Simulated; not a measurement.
## How far is this Ni2Cl from the hull?

These are results of DFT PBE, scalar-relativistic, plane waves, PAW, not measurements. All cells share a 420 eV cutoff and Γ-centred k meshes spaced at most about 0.3 Å⁻¹ (about 0.25 or finer for metals, 2π included). Spin is collinear.

The zero of energy is the elements' standard structures at the same level (Cl₂ as a molecule); no fitted shifts are applied.

Temperature and zero-point effects are left out. No dispersion correction is applied, so the spacing and binding between layers, chains or molecules are poorly described (NiCl2 R-3m). No Hubbard U is applied to the 3d shell of Ni. The magnetic state reached may not be the lowest.

The competitors are the elements and 1 reference phase of this chemical system (from databases or known types: NiCl2), relaxed at the same level; other known phases may be missing.

The candidate was reached from: CoCl2 type (P-3m1).

```
CELL_PARAMETERS angstrom
3.08061 0.00000 0.00000
-1.54030 2.66788 0.00000
0.00000 0.00000 5.08311
ATOMIC_POSITIONS crystal
Ni 0.66667 0.33333 0.65504
Ni 0.33333 0.66667 0.34496
Cl 0.00000 0.00000 0.00000
```

The lowest competing mixture at this composition:

```csv
phase,space group,source,share of atoms,ΔE_f (eV/atom)
Ni,-,element,0.5000,-0.0004
NiCl2,R-3m (No. 166),COD,0.5000,-0.675
```

The lowest database cell of Ni (-0.0004) lies slightly below the reference, hence the non-zero entry.

Task: What are the hull's energy here, the candidate's formation energy and its margin?

Result: The hull lies at -0.338 eV/atom, the weighted sum of the last column. The candidate has 0.242 eV/atom, which is 0.58 eV/atom above it. The candidate matches no cell in the subsets of the Crystallography Open Database and the Materials Project at hand. A phase this far over the hull is unlikely to be made. It has the anti-cadmium iodide type. It carries parallel moments up to 0.5 μB.
